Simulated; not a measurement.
Each is relaxed and computed with DFT-PBE with PAW potentials. Which is the only metal?
A) VGe, rock salt
B) KCl, rock salt
C) SrO, rock salt
D) PbSe, rock salt

A, VGe, rock salt. VGe: metal; PbSe: gap 0.43 eV (direct); SrO: gap 3.33 eV (indirect); KCl: gap 5.05 eV (direct). Spin orders computed, not proven ground states: VGe, rock salt ferromagnetic. Constructed cells (a structure type filled with these elements, in neither database checked): VGe, rock salt. All cells were relaxed under the symmetry of their starts (and spin orders); stability against distortions was not tested throughout. Scalar-relativistic: spin–orbit coupling is off unless named, which matters more the heavier the elements.

Potentials: the later of the program's two PAW sets.
